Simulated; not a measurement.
Bi$_{2}$Pd (space group C2/m)

```
CELL_PARAMETERS angstrom
      4.20755     0.00000     0.00000
     -0.00387     5.60501     0.00000
     -2.10060    -1.38386     6.14315
ATOMIC_POSITIONS crystal
  Bi 0.15672 0.31576 0.31234
  Bi 0.84328 0.68424 0.68766
  Bi 0.57306 0.79237 0.14582
  Bi 0.42694 0.20763 0.85418
  Pd 0.22383 0.83121 0.44796
  Pd 0.77617 0.16879 0.55204
```

The slice is a (100) plane (indices of the conventional cell) through the point (0.573, 0.792, 0.146) (fractional), spanned by u = [100] and v = [010] in vectors of this cell: u (4.21 Å) and v (5.61 Å, at 90° to u). It covers one period; positions are fractions (u, v).

Method: LDA (plane waves to 420 eV, PAW, scalar-relativistic). k mesh 12×9×8. These are valence fields of a PAW run, semicore shells included where kept as valence: close to a nucleus they are smooth pseudo fields. Bi2Pd is run without spin polarisation. Bi2Pd was relaxed with its symmetry unable to fall. Spin-orbit coupling is left out, though Bi is heavy. The relaxation of Bi2Pd began in P-1 and ended in this group.

Q: Sketch the valence electron density on this plane as a map.

A: 
```
|@@%+-:.  .:-+%@|
|%%*=-.    .-=*%|
|*+=-:.    .:-=+|
|=--:.      .:--|
|::..        ..:|
|.      ..      |
|     ..::..    |
|    .::--::.   |
|   .::-==-::.  |
|   .:-====-:.  |
|   .:-====-:.  |
|   ..:--=-:..  |
|    .::::::.   |
|... ........ ..|
|::..        ..:|
|=--:.      .:--|
|*+=-:.    .:-=+|
|%%*=-.    .-=*%|
|@@%+-:.  .:-+%@|
|@@%*=:.  .:=*%@|
```
Scale: ten equal steps from -1.21 (start of ' ') to 0.91 (end of '@'), in the order ' .:-=+*#%@'. Values: log₁₀ of the valence density in e/Å³. The map has 15 points along u (one character each, u = 0 at the left) and 20 along v (v = 0 in the bottom row). The scale is logarithmic, as a density can span decades between atoms and voids.
